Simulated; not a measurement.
Consider the following.

HfO₂:
```yaml
crystal:
  lattice:
    - [5.54068, 0.00000, 0.00000]
    - [0.00000, 3.31669, 0.00000]
    - [0.00000, 0.00000, 6.46826]
  atoms:
    - { symbol: Hf, position: [0.75212, 0.25000, 0.10898] }
    - { symbol: Hf, position: [0.24788, 0.75000, 0.89102] }
    - { symbol: Hf, position: [0.74788, 0.75000, 0.60898] }
    - { symbol: Hf, position: [0.25212, 0.25000, 0.39102] }
    - { symbol: O, position: [0.97752, 0.75000, 0.34041] }
    - { symbol: O, position: [0.02248, 0.25000, 0.65959] }
    - { symbol: O, position: [0.52248, 0.25000, 0.84041] }
    - { symbol: O, position: [0.47752, 0.75000, 0.15959] }
    - { symbol: O, position: [0.86021, 0.75000, 0.92433] }
    - { symbol: O, position: [0.13979, 0.25000, 0.07567] }
    - { symbol: O, position: [0.63979, 0.25000, 0.42433] }
    - { symbol: O, position: [0.36021, 0.75000, 0.57567] }
```

This is the r²SCAN-relaxed structure. x, y and z are the axes in which the lattice vectors are written.

### Question
All from r²SCAN in a plane-wave PAW code, unless another level is named. Give the static dielectric constant ε0 (ions relaxed, cell fixed).

### Answer
26.8 (xx), 25.4 (yy), 26.7 (zz).

### Question
And the electronic dielectric constant ε∞ (DFPT)?

### Answer
5.37 (xx), 5.24 (yy), 5.34 (zz).

### Question
And the Born charges (a third of the trace)?

### Answer
Hf +5.04, O -2.54 to -2.50 e.

### Question
Predict the Bader charges.

### Answer
Hf +2.71, O -1.37 to -1.34 e.

Space group Pnma. The first step of the workflow began from a Materials Project structure, measured or hypothetical; the Crystallography Open Database copy checked does not list it. It is not the phase usual at ambient conditions (monoclinic, space group No. 14). The cell was relaxed with r²SCAN under the symmetry of its start; of distortions, only those at the zone centre were tested. No spin polarisation was allowed. Spin–orbit coupling is left out wherever it is not named.

Potentials: the later of the program's two PAW sets.
